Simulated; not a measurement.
A calculation with the unnamed code. Plane-wave DFT: natural occupations of the f shells on orthogonalised atomic orbitals at the end of the run, rising, by spin; atoms or cell relaxed as the task says.

```
cell
1.0
     0.0000    0.0000   -6.4179
    -4.0911    7.0861    0.0000
     8.1823    0.0000    0.0000
Lu Eu P Zn
3 1 8 8
Direct
  0.9973 0.0055 0.9999
  0.0064 0.5015 0.0013
  0.0051 0.0040 0.5037
  0.0010 0.5026 0.4971
  0.2683 0.1626 0.3301
  0.2638 0.6669 0.3379
  0.2660 0.1663 0.8392
  0.2683 0.6666 0.8334
  0.7298 0.3322 0.1630
  0.7318 0.8365 0.1715
  0.7379 0.3296 0.6667
  0.7337 0.8361 0.6651
  0.6312 0.1638 0.3293
  0.6310 0.6705 0.3369
  0.6400 0.1595 0.8317
  0.6366 0.6666 0.8319
  0.3641 0.3329 0.1668
  0.3626 0.8320 0.1654
  0.3687 0.3318 0.6638
  0.3669 0.8375 0.6678
```

Starting moments (μB): Eu 6; others 0.

| quantity | value |
| --- | --- |
| cell charge | 0 e |
| spin | collinear |
| scf start | searched state |
| lower state search | off |
| functional | PBE |
| wave cutoff | 420 eV |
| k mesh | 4, 3, 3 |
| k shift | 0, 0, 0 mesh steps |
| gaussian smearing | 0.05 eV |
| task | relax cell and atoms |

Problem. How are the f shells occupied at the end?

Solution. 

```json
{"shell atom": "4", "shell element": "Eu", "shell spin": "up", "shell occupation 1 (e)": "0.96", "shell occupation 2 (e)": "0.96", "shell occupation 3 (e)": "0.96", "shell occupation 4 (e)": "0.98", "shell occupation 5 (e)": "0.98", "shell occupation 6 (e)": "0.98", "shell occupation 7 (e)": "0.99"}
{"shell atom": "4", "shell element": "Eu", "shell spin": "down", "shell occupation 1 (e)": "0", "shell occupation 2 (e)": "0", "shell occupation 3 (e)": "0.01", "shell occupation 4 (e)": "0.01", "shell occupation 5 (e)": "0.01", "shell occupation 6 (e)": "0.01", "shell occupation 7 (e)": "0.01"}
```

Caveats: 4f shell without a U, which puts 4f levels too near the Fermi level; occupations loosely converged; open f or d shells may hold a state above the lowest.

Timing: the PBE cell relaxation behind this (20 atoms in its input) took 9.5 min on 8 threads of Arm Neoverse V1, with a peak memory of 3.2 GiB. Launch command: `dft run input.yaml --threads 8 --pin off --max-ram 14336MiB --backend cpu --events-out ev --progress --plain --runs-dir out`. The host was shared, so the time is rough. The program was a development build.
